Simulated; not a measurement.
A starting guess for NbIr₃:

```xyz
4
Lattice="3.8900 0.0000 0.0000 0.0000 3.8900 0.0000 0.0000 0.0000 3.8900" Properties=species:S:1:pos:R:3 pbc="T T T"
Nb     0.0000     0.0000     0.0000
Ir     0.0000     1.9450     1.9450
Ir     1.9450     0.0000     1.9450
Ir     1.9450     1.9450     0.0000
```

Q: What pressure does plane-wave PAW PBEsol find here?

A: -2.2 GPa.

Q: Cell and atoms are relaxed under the start's symmetry. What changes?

A: The volume shrinks by 0.7 % and the energy changes by -1 meV/atom; space group Pm-3m. Structure at the end of this first relaxation, on a coarse k-mesh:
```xyz
4
Lattice="3.8814 0.0000 0.0000 0.0000 3.8814 0.0000 0.0000 0.0000 3.8814" Properties=species:S:1:pos:R:3 pbc="T T T"
Nb     0.0000     0.0000     0.0000
Ir     0.0000     1.9407     1.9407
Ir     1.9407     0.0000     1.9407
Ir     1.9407     1.9407     0.0000
```

The workflow started from an entry of the Crystallography Open Database (COD). Its standing as an ambient phase is unchecked. Symmetry was held in the PBEsol relaxation; whether a distortion lowers the energy is not shown. No spin polarisation was allowed. Scalar-relativistic: spin–orbit coupling is off unless named, which matters more the heavier the elements.

Potentials: the later of the program's two PAW sets.
